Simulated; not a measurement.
Consider the following.

K$_{3}$AuO (anti-perovskite, Pm-3m), a = 5.224 Å, b = 5.224 Å, c = 5.224 Å, α = 90.00°, β = 90.00°, γ = 90.00°.

This is the r²SCAN-relaxed structure.

Problem. All from r²SCAN (plane waves, PAW), unless another level is named. Give the hole effective mass, band 2 of 3 at the edge.

Solution. 9.1 along [100], 1.8 along [110], 1.8 along [111] (mₑ).

Problem. What about the HSE06 gap on the r²SCAN cell?

Solution. 1.45 eV.

Problem. Next, the formation energy from the elements (no fitted shifts)?

Solution. -0.81 eV/atom.

Problem. And the band gap?

Solution. 0.72 eV (indirect).

The workflow started from a Materials Project entry (that database holds measured and hypothetical structures alike); the Crystallography Open Database files this formula in space group No. 221, but the cells were not matched. Its standing as an ambient phase is unchecked. The r²SCAN relaxation kept the symmetry of its start; whether a distortion lowers the energy is not shown. The references are the lowest solids computed at this level, not always the standard phases (solids in place of the gases). Spin–orbit coupling is left out wherever it is not named.

Potentials: the later of the program's two PAW sets.
